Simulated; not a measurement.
Input and command of a calculation (plane waves; scalar-relativistic PAW potentials unless the input names others):

```yaml
crystal:
  lattice:
    - [4.134, 0.0, 0.0]
    - [0.0, 2.945, 2.9485]
    - [0.0, -2.945, 2.9485]
  atoms:
    - { symbol: Xx, position: [0.5, 0.469, 0.469] }
    - { symbol: Pb, position: [0.0060474117, 0.0, 0.0] }
    - { symbol: O, position: [0.5, 0.482, 0.962] }
    - { symbol: O, position: [0.5, 0.962, 0.482] }
    - { symbol: O, position: [0.0, 0.48, 0.48] }
basis:
  ecutwfc: 420
kpoints:
  mp_grid: { grid: [8, 8, 8] }
hamiltonian:
  xc: lda
scf:
  occupations: { method: gaussian, width: 0.05 }
  max_iter: 100
output:
  forces: true
  eigenvalues: true
  stress: true
```

```bash
dft run input.yaml --threads 1 --pin off --max-ram 2560MiB --backend cpu --events-out ev --progress --plain --runs-dir out
```

**Question.** What will the program do with this input?

**Answer.** The program refuses it, because of an unknown element (crystal.atoms[0].symbol: "Zr" → "Xx"). With the sound run's settings it is accepted.

Abridged log:
```
Error: YAML parse error: error: line 7 column 17: `Xx` is not an element symbol (H … Og, case-exact)
 --> <input>:7:17
  |
5 |     - [0.0, -2.945, 2.9485]
6 |   atoms:
7 |     - { symbol: Xx, position: [0.5, 0.469, 0.469] }
  |                 ^ `Xx` is not an element symbol (H … Og, case-exact)
8 |     - { symbol: Pb, position: [0.0060474117, 0.0, 0.0] }
9 |     - { symbol: O, position: [0.5, 0.482, 0.962] }
  |
```